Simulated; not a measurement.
Relaxed-ion elastic tensor of SiC$_{3}$ in space group P-4m2 (No. 115; C on 1a, C on 2g, Si on 1c) in GPa (Voigt order), the unnamed program at the PBEsol level (PAW); density 3.35 g/cm³, 7.94 Å³ per atom.

|  | 1 | 2 | 3 | 4 | 5 | 6 |
|---|---|---|---|---|---|---|
| 1 | 655 | 26.2 | 144 | 0.0 | 0.0 | 0.0 |
| 2 | 26.2 | 655 | 144 | 0.0 | 0.0 | 0.0 |
| 3 | 144 | 144 | 683 | 0.0 | 0.0 | 0.0 |
| 4 | 0.0 | 0.0 | 0.0 | 308 | 0.0 | 0.0 |
| 5 | 0.0 | 0.0 | 0.0 | 0.0 | 308 | 0.0 |
| 6 | 0.0 | 0.0 | 0.0 | 0.0 | 0.0 | 177 |

Problem. Is the crystal mechanically stable?

Solution. Yes: the smallest eigenvalue of C is 177 GPa.

Problem. Work out the Voigt, Reuss and Hill averages.

Solution. K_V = 291, K_R = 288, K_H = 289; G_V = 270, G_R = 257, G_H = 264 GPa.

Problem. Give Young's modulus, Poisson's ratio, Pugh's ratio and the universal anisotropy index.

Solution. E = 9KG/(3K + G) = 607 GPa; ν = 0.15; K/G = 1.10 (brittle by the Pugh limit of 1.75); A_U = 5G_V/G_R + K_V/K_R − 6 = 0.27.

Problem. Estimate the sound speeds and the Debye temperature.

Solution. v_l = √((K + 4G/3)/ρ) = 13800 m/s, v_t = √(G/ρ) = 8870 m/s, mean 9740 m/s; Θ = (h/k)(3n/4πV)^(1/3) v_m = 1450 K.

Problem. How much does each axis shrink under pressure?

Solution. Linear compressibilities β_i = Σ_j S_ij (j = 1 to 3): x 1.3, y 1.3, z 0.93 per TPa.

The start of the workflow was typed in or built on a structure type; neither database checked (COD, Materials Project) lists it. Its standing as an ambient phase is unchecked. The cell was relaxed with PBEsol under the symmetry of its start; its stability against distortions is not shown here. Its formation energy is positive at this level, so the cell may be metastable or incomplete.

Potentials: the earlier of the program's two PAW sets. The files were generated under PBE; for other functionals the program regenerates the frozen cores, and for LDA and PBEsol the local potential too.
